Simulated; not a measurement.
**Property card for P**

P:
```yaml
crystal:
  lattice:
    - [2.44238, 0.00000, 0.00000]
    - [0.00000, 2.44238, 0.00000]
    - [0.00000, 0.00000, 2.44238]
  atoms:
    - { symbol: P, position: [0.00000, 0.00000, 0.00000] }
```

Space group Pm-3m (No. 221), simple cubic; conventional cell a = b = c = 2.4424 Å, α = β = γ = 90.00°.

Method: PBE in a plane-wave PAW code. The cell and atoms are relaxed at this level. Other levels are named where they apply.

Cell and energy:

```json
{
 "volume_per_atom": "14.57 Å³",
 "density": "3.53 g/cm³"
}
```

Electronic structure:

```json
{
 "electronic_character": "metallic (no gap)",
 "Density of states at the Fermi level": "0.33 states/eV per atom (mean over ±0.08 eV)"
}
```

Mechanics:

```json
{
  "Bulk modulus (Birch–Murnaghan fit)": "110 GPa",
  "Pressure derivative B′": "5.5",
  "Elastic constants (relaxed ions, GPa)": "C11 = 267, C12 = 36.4, C44 = 67.2",
  "mechanical_stability": "stable (all eigenvalues of C positive)",
  "hill_bulk_and_shear_moduli": "113 and 83.6 GPa",
  "Young's modulus": "201 GPa",
  "Poisson's ratio": "0.20",
  "debye_temperature_from_the_elastic_constants": "655 K"
}
```

This is a known high-pressure phase of the composition, computed here at zero pressure and temperature. Symmetry was held in the PBE relaxation; whether a distortion lowers the energy is not shown. As this level gives no gap, shear constants depend on the k-mesh and smearing (Fermi–Dirac, 0.1 eV here). On the denser mesh and wider smearing of the elastic run this cell carries a stress of 0.6 GPa.

Potentials: the later of the program's two PAW sets.
